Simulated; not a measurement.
**InGaSbAs: computed property card**

InGaSbAs:
```
CELL_PARAMETERS angstrom
      4.29846     0.00000     0.00000
      0.00000     4.33486     0.00000
      0.00000     0.00000     6.15701
ATOMIC_POSITIONS crystal
  In 0.00000 0.00000 0.98253
  As 0.00000 0.50000 0.73362
  Ga 0.50000 0.50000 0.51630
  Sb 0.50000 0.00000 0.27052
```

Space group Pmm2 (No. 25); conventional cell a = 4.2985 Å, b = 4.3349 Å, c = 6.1570 Å, α = 90.00°, β = 90.00°, γ = 90.00°.

Method: the unnamed program at the r²SCAN level (PAW). Structure relaxed to zero pressure with the same functional. Other levels are named where they apply.

**Cell and energy**

```
Item                 Result
---------------  ----------
Volume per atom    28.68 Å³
Density          5.52 g/cm³
```

**Electronic structure**

```
Quantity                                                                                                   Result
------------------------------------  ---------------------------------------------------------------------------
Electronic character                  no gap, with almost no states at the Fermi level (zero-gap or semimetallic)
Density of states at the Fermi level                                 0.00 states/eV per atom (mean over ±0.08 eV)
```

**Mechanics**

```
Item                                  Result
----------------------------------  --------
Bulk modulus (Birch–Murnaghan fit)  54.2 GPa
Pressure derivative B′                   4.6
```

**Charges**

```
Item                                             Result
-------------  ----------------------------------------
Bader charges  In +0.66, As -0.77, Ga +0.58, Sb -0.48 e
```

The start of the workflow was typed in or built on a structure type; neither database checked (COD, Materials Project) lists it. Whether it is the stable phase at ambient conditions was not checked. The r²SCAN relaxation kept the symmetry of its start; whether a distortion lowers the energy is not shown. Scalar-relativistic: spin–orbit coupling is off unless named, which matters more the heavier the elements.

Potentials: the earlier of the program's two PAW sets. The files were generated under PBE; for other functionals the program regenerates the frozen cores, and for LDA and PBEsol the local potential too.
